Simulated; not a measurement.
# Structure search for Nd₃Si

The calculation used DFT PBE, scalar-relativistic, plane waves, PAW, and for the lanthanide a 4f-in-core norm-conserving potential. Settings: cutoff 660 eV, Γ-centred meshes spaced at most about 0.3 Å⁻¹, and about 0.25 Å⁻¹ or finer for metals (2π included), Gaussian smearing. No spin polarisation.

Formation energies are uncorrected and refer to the elements' standard structures at the same level.

All energies are static (0 K, no zero-point motion). Larger cells and other orderings weren't all tried, so the list isn't exhaustive.

Invented guesses were relaxed alike, and ends that match in structure were merged. ΔE counts from the first row. Coordination counts Nd atoms around Si (those within 1.25 times the shortest such distance or 1.15 times the sum of covalent radii, 1.27 where that leaves under three; a plus sign parts nearer from farther groups). The ends were matched against large subsets of the Crystallography Open Database and the Materials Project, so a missing match doesn't prove that a structure is unreported.

```tsv
#	reached from	type and space group	atoms	Å³/atom	coordination	ΔE (meV/atom)	gap on mesh (eV)	in databases
1	TbPd3 type (Pm-3m)	Cu3Au (L1_2), Pm-3m (No. 221)	4	27.4	Si 12	0	0.00	no match
2	Ta3Sb type (Pm-3n)	A15, Pm-3n (No. 223)	8	28.3	Si 12	103	0.00	no match
3	Li3Mg type (Fm-3m)	BiF3 (D0_3), Fm-3m (No. 225)	4	27.7	Si 8+6	233	0.00	no match
4	random cell	Im-3m (No. 229)	4	30.2	Si 6	524	0.00	no match
```

The lowest: Space group Pm-3m (No. 221), cubic, a = 4.787 Å. Nd has 4 Si at 3.39 Å and 8 Nd at 3.39 Å; Si is surrounded by 12 Nd at 3.39 Å. Its energy over the elements is −0.24 eV/atom. Whether it is stable depends on the other phases of the system, which aren't compared here. An observed structure of this formula, if there is one, may be missing.

```
Nd Si
1.0
     4.78746    0.00000    0.00000
     0.00000    4.78746    0.00000
     0.00000    0.00000    4.78746
Nd Si
3 1
Direct
  0.00000 0.50000 0.50000
  0.50000 0.00000 0.50000
  0.50000 0.50000 0.00000
  0.00000 0.00000 0.00000
```

The second: Space group Pm-3n (No. 223), cubic, a = 6.098 Å. Nd is surrounded by 2 Nd at 3.05 Å, 4 Si at 3.41 Å and 8 Nd at 3.73 Å; Si is surrounded by 12 Nd at 3.41 Å. Counting Nd atoms around Si, the first and the second both have Si 12. Cells relaxed within their symmetry can be saddle points.

```cif
data_structure
_symmetry_space_group_name_H-M 'P 1'
_symmetry_Int_Tables_number 1
_cell_length_a 6.0978
_cell_length_b 6.0978
_cell_length_c 6.0978
_cell_angle_alpha 90.000
_cell_angle_beta 90.000
_cell_angle_gamma 90.000
_cell_volume 226.74
loop_
_atom_site_label
_atom_site_type_symbol
_atom_site_fract_x
_atom_site_fract_y
_atom_site_fract_z
_atom_site_occupancy
Nd1 Nd 0.25000 0.00000 0.50000 1
Nd2 Nd 0.75000 0.00000 0.50000 1
Nd3 Nd 0.00000 0.50000 0.25000 1
Nd4 Nd 0.00000 0.50000 0.75000 1
Nd5 Nd 0.50000 0.75000 0.00000 1
Nd6 Nd 0.50000 0.25000 0.00000 1
Si1 Si 0.00000 0.00000 0.00000 1
Si2 Si 0.50000 0.50000 0.50000 1
```

Some structure types and database cells were kept out of the candidates from the start, so a known form may be missing.

The lanthanide is trivalent by construction, without f bands, f moments or other valences. The reference runs of the other elements, and any phases without the lanthanide, used 420 eV, which shifts energies against them by under 10 meV/atom. The lanthanide's reference is the lowest of its hcp, dhcp and fcc cells.
